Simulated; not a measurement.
Here is the system:

GeSe₂:
```xyz
12
Lattice="6.5298 0.0000 0.0000 0.0000 5.5953 0.0000 -0.2112 0.0000 7.5027" Properties=species:S:1:pos:R:3 pbc="T T T"
Ge     1.5165     0.2439     1.1191
Ge     4.9078     3.0416     2.6323
Ge     4.8022     5.3514     6.3836
Ge     1.4109     2.5538     4.8704
Se     0.8541     2.3922     2.2663
Se     5.5701     5.1899     1.4850
Se     5.4645     3.2031     5.2364
Se     0.7485     0.4054     6.0177
Se     2.6032     4.6406     3.2710
Se     3.8210     1.8430     0.4804
Se     3.7154     0.9547     4.2317
Se     2.4976     3.7524     7.0223
```

This is the PBEsol-relaxed structure.

Q: All from DFT-PBEsol with PAW potentials, unless another level is named. Estimate the electronic character.

A: metallic (no gap).

Q: Next, the formation energy from the elements (no fitted shifts)?

A: -0.068 eV/atom.

Q: And the density of states at the Fermi level?

A: 0.53 states/eV per atom (mean over ±0.08 eV).

Space group P2_1/c. The cell is a constructed one: a structure type filled with these elements; the Crystallography Open Database copy checked does not list it. Its standing as an ambient phase is unchecked. The PBEsol relaxation kept the symmetry of its start; its stability against distortions is not shown here. The volume moved by 17 % from the start of the relaxation. The references are the lowest solids computed at this level, not always the standard phases. Spin–orbit coupling is left out wherever it is not named.

Potentials: the earlier of the program's two PAW sets. The files were generated under PBE; for other functionals the program regenerates the frozen cores, and for LDA and PBEsol the local potential too.
